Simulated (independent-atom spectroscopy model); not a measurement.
**Data sheet for NiPtF₆ from an independent-atom model**

Density 6.363 g/cm³ (from a cell in the Crystallography Open Database); formula mass 368 g/mol; mass fractions Ni 16.0 %, Pt 53.0 %, F 31.0 %.

**Photoelectron survey.** Simulated survey. Each area is atoms × Dirac-Hartree-Slater cross section × dipole angular factor (unpolarised light) × TPP-2M mean free path, with flat transmission and tabulated elemental binding energies, so there are no chemical shifts. The TPP-2M gap parameter is set to 0, which shortens the paths if the solid is an insulator. Listed are full shells bound by more than 14 eV, with kinetic energy above 150 eV and area above 1 % of the strongest (a doublet is listed only if both partners pass the cuts on binding and kinetic energy, and then whole if its stronger partner passes 1 %); Auger lines and the 2s levels of N, O and F are left out, and shallow levels are bands in real solids.

Conditions: photon energy 1486.7 eV, 45° between source and analyser.

| binding energy (eV) | assignment | relative intensity |
| --- | --- | --- |
| 51.7 | Pt 5p3/2 | 6.5 |
| 65.3 | Pt 5p1/2 | 2.7 |
| 66.2 | Ni 3p3/2 | 9.1 |
| 68.0 | Ni 3p1/2 | 4.7 |
| 71.2 | Pt 4f7/2 | 57.4 |
| 74.5 | Pt 4f5/2 | 45.0 |
| 101.7 | Pt 5s | 2.7 |
| 110.8 | Ni 3s | 5.0 |
| 314.6 | Pt 4d5/2 | 64.0 |
| 331.6 | Pt 4d3/2 | 44.1 |
| 519.4 | Pt 4p3/2 | 27.7 |
| 609.1 | Pt 4p1/2 | 9.5 |
| 685.4 | F 1s | 100.0 |
| 725.4 | Pt 4s | 7.2 |
| 852.7 | Ni 2p3/2 | 49.1 |
| 870.0 | Ni 2p1/2 | 25.0 |
| 1008.6 | Ni 2s | 13.7 |

**Core-loss edges.** Calculated core-loss signals from Born partial cross sections, each subshell integrated from its own tabulated edge; fine structure, white lines and giant resonances are missing. Listed are K, p, d and f edges from 35 to 3200 eV; where a pair is split by more than 0.35 of the window only the lower edge is given, and overlap of windows is ignored.

Conditions: 200 keV beam, collection semi-angle 50 mrad, window 200 eV.

| edge (eV) | assignment | relative intensity | cross section (b) |
| --- | --- | --- | --- |
| 52 | Pt O2,3 | 100.0 | 126000 |
| 66 | Ni M2,3 | 43.0 | 53900 |
| 71 | Pt N6,7 | 83.6 | 105000 |
| 315 | Pt N4,5 | 6.8 | 8550 |
| 519 | Pt N3 | 1.7 | 2090 |
| 685 | F K | 10.2 | 2140 |
| 853 | Ni L2,3 | 3.6 | 4520 |
| 2122 | Pt M5 | 0.54 | 674 |
| 2645 | Pt M3 | 0.12 | 155 |

**Electron-excited X-ray lines.** Line intensities are computed for a thin foil, without absorption or detector efficiency. Only a fixed set of main lines is modelled (Kα, Kβ; from Sc Lℓ, Lη, Lα, Lβ1-4,6,15, Lγ1-3; from Gd Mα and Mβ, which are rough), and Siegbahn partners within 80 eV are merged at their weighted mean. Lines under 0.5 % are left out.

Conditions: 120 keV beam, spectrum up to 40 keV.

| energy (keV) | assignment | relative intensity |
| --- | --- | --- |
| 0.677 | F Kα1,2 | 100.0 |
| 0.743 | Ni Lℓ | 1.9 |
| 0.851 | Ni Lα1,2 | 26.0 |
| 0.868 | Ni Lβ1 | 7.2 |
| 0.940 | Ni Lβ3,4 | 1.4 |
| 2.050 | Pt Mα1,2 | 43.7 |
| 2.127 | Pt Mβ | 20.3 |
| 7.472 | Ni Kα1,2 | 25.4 |
| 8.265 | Ni Kβ1,3 | 3.4 |
| 8.266 | Pt Lℓ | 1.3 |
| 9.362 | Pt Lα2 | 2.6 |
| 9.443 | Pt Lα1 | 22.7 |
| 10.854 | Pt Lβ4 | 1.2 |
| 11.071 | Pt Lβ1 | 9.2 |
| 11.235 | Pt Lβ3 | 1.4 |
| 11.248 | Pt Lβ2,15 | 4.7 |
| 12.942 | Pt Lγ1 | 1.8 |

**Photon attenuation.** Computed as the mass-weighted sum of elemental attenuation coefficients from the Elam tables.

| hν (keV) | μ/ρ (cm²/g) | half-value layer (mm) | photo (%) | coherent (%) | incoherent (%) |
| --- | --- | --- | --- | --- | --- |
| 2.15 | 1227 | 0.000887 | 99.4 | 0.6 | 0.0 |
| 4.64 | 467.2 | 0.00233 | 98.9 | 1.1 | 0.0 |
| 8.048 | 116.5 | 0.00935 | 97.0 | 3.0 | 0.1 |
| 17.48 | 64.56 | 0.0169 | 97.5 | 2.4 | 0.1 |
| 37.2 | 8.973 | 0.121 | 92.5 | 6.2 | 1.3 |
| 40 | 7.424 | 0.147 | 91.7 | 6.7 | 1.6 |
| 50 | 4.153 | 0.262 | 88.6 | 8.5 | 2.9 |
| 80 | 4.799 | 0.227 | 94.1 | 3.5 | 2.5 |
| 140.5 | 1.208 | 0.902 | 85.6 | 5.2 | 9.2 |
| 150 | 1.028 | 1.06 | 83.9 | 5.4 | 10.7 |
